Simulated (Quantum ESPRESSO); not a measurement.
## Sr$_{2}$ZnWO$_{6}$ (changed cell): field gradients at the nuclei

```xyz
10
Lattice="0.0000 4.0355 4.0355 4.0355 0.0000 4.0355 4.0355 4.0355 0.0000" Properties=species:S:1:pos:R:3 pbc="T T T"
Sr     6.0533     6.0533     6.0533
Sr     2.0178     2.0178     2.0178
Zn     4.0355     4.0355     4.0355
W      0.0000     0.0000     0.0000
O      4.0355     4.0355     6.0857
O      4.0355     4.0355     1.9854
O      6.0857     4.0355     4.0355
O      1.9854     4.0355     4.0355
O      4.0355     6.0857     4.0355
O      4.0355     1.9854     4.0355
```
The cell was made here from a computed Materials Project entry: O5 and its equivalents moved by 0.04 Å along (0.00, 0.00, -1.00), space group kept. The parent is Sr2ZnWO6 in Fm-3m; whether this form has been observed was not checked. Stability against distortions was not tested. The run has no spin polarisation.

Computed: field gradients by the PAW reconstruction of the field gradient on a scalar-relativistic PBE ground state (a modified build of Quantum ESPRESSO, JTH datasets), 22.5 Ha, k-mesh 5×5×5 through Γ.

| site | site symmetry | Vzz (a.u.) | η_Q | ∣C_Q∣ (MHz) |
|---|---|---|---|---|
| Sr (atoms 1, 2) | -43m | 0 | – | 0 (⁸⁷Sr) |
| Zn (atom 3) | m-3m | 0 | – | 0 (⁶⁷Zn) |
| W (atom 4) | m-3m | 0 | – | – |
| O (atoms 5, 6, 7, 8, 9, 10) | 4mm | 0.283 | 0.00 | 1.70 (¹⁷O) |

Quadrupole moments taken as inputs (sizes, barn, from the tables of PySCF and pymatgen): ⁸⁷Sr 0.305, ⁶⁷Zn 0.15, ¹⁷O 0.0256.

Convention: |Vzz| is the largest principal value, η_Q = (Vxx − Vyy)/Vzz, |C_Q| = |eQVzz/h|. Cores are frozen. Against all-electron runs on small test molecules, this scheme's |Vzz| missed by −2 to +6 % on O. Static lattice: thermal averaging is not included.
